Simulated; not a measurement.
# How far is this SnCl from the hull?

The calculation used an electronic-structure code, DFT PBE, scalar-relativistic, plane waves, PAW. All cells share a 420 eV cutoff and Γ-centred k meshes spaced at most about 0.3 Å⁻¹ (about 0.25 or finer for metals, 2π included). No spin polarisation.

The zero of energy is the elements' standard structures at the same level (Cl₂ as a molecule); no fitted shifts are applied. The references include grey tin.

Temperature and zero-point effects are left out. No dispersion correction is applied, so the spacing and binding between layers, chains or molecules are poorly described (SnCl2 Pnma).

The competitors are the elements and 2 reference phases of this chemical system (from databases or known types: SnCl2, SnCl4), relaxed at the same level; other known phases may be missing.

The candidate was reached from: SnO type (P4/nmm).

```cif
data_structure
_symmetry_space_group_name_H-M 'P4/nmm:1'
_symmetry_Int_Tables_number 129
_cell_length_a 4.6747
_cell_length_b 4.6747
_cell_length_c 4.6497
_cell_angle_alpha 90.000
_cell_angle_beta 90.000
_cell_angle_gamma 90.000
_cell_volume 101.61
loop_
_atom_site_label
_atom_site_type_symbol
_atom_site_symmetry_multiplicity
_atom_site_Wyckoff_symbol
_atom_site_fract_x
_atom_site_fract_y
_atom_site_fract_z
_atom_site_occupancy
Sn1 Sn 2 c 0.00000 0.50000 0.45055 1
Cl1 Cl 2 a 0.50000 0.50000 0.00000 1
```

Task: Is it stable, and against what?

Result: Not stable. Its formation energy is -0.371 eV/atom. The lowest competing mixture at this composition is this:

```json
{"phase": "Sn", "space group": "-", "source": "element", "share of atoms": "0.2500", "ΔE_f (eV/atom)": "0.000"}
{"phase": "SnCl2", "space group": "Pnma (No. 62)", "source": "Materials Project", "share of atoms": "0.7500", "ΔE_f (eV/atom)": "-1.047"}
```

The mixture lies at -0.785 eV/atom, and the candidate lies 0.41 eV/atom above it. The candidate matches no cell in the subsets of the Crystallography Open Database and the Materials Project at hand. A phase this far over the hull is unlikely to be made.
